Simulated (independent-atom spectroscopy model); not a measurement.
X-ray reflectivity of Fe / TiN / W / ZrN / SiC

Model calculation of the specular X-ray reflectivity by Parratt recursion with Névot-Croce roughness and Henke factors; no beam divergence or background; θ is the grazing angle of incidence, not 2θ. Photon energy 8047.8 eV; layers from the top.

```csv
layer,density (g/cm³),thickness (nm),roughness of its top (nm)
Fe,6.75,34.8,0.28
TiN,5.08,2.09,0.66
W,17.72,5.64,0.35
ZrN,6.68,27.9,0.56
SiC,3.21,substrate,0.64
```

(θ (°), log₁₀ R): (0.060, -0.02), (0.070, -0.02), (0.080, -0.03), (0.090, -0.03), (0.100, -0.03), (0.110, -0.04), (0.120, -0.04), (0.130, -0.04), (0.140, -0.05), (0.150, -0.05), (0.160, -0.06), (0.170, -0.06), (0.180, -0.07), (0.190, -0.07), (0.200, -0.08), (0.210, -0.08), (0.220, -0.09), (0.230, -0.09), (0.240, -0.10), (0.250, -0.11), (0.260, -0.12), (0.270, -0.13), (0.280, -0.14), (0.290, -0.15), (0.300, -0.17), (0.310, -0.19), (0.320, -0.22), (0.330, -0.25), (0.340, -0.30), (0.350, -0.38), (0.360, -0.48), (0.370, -0.58), (0.380, -0.63), (0.390, -0.72), (0.400, -0.92), (0.410, -1.22), (0.420, -1.15), (0.430, -0.92), (0.440, -0.85), (0.450, -0.93), (0.460, -1.18), (0.470, -1.82), (0.480, -2.55), (0.490, -1.40), (0.500, -1.05), (0.510, -0.94), (0.520, -0.99), (0.530, -1.16), (0.540, -1.49), (0.550, -2.16)

The reflectivity stays below one half from 0.34° on. Away from its ends the grid shows 2 minima deeper than 0.02 in log₁₀ R, and log₁₀ R is -2.2 at 0.55°.
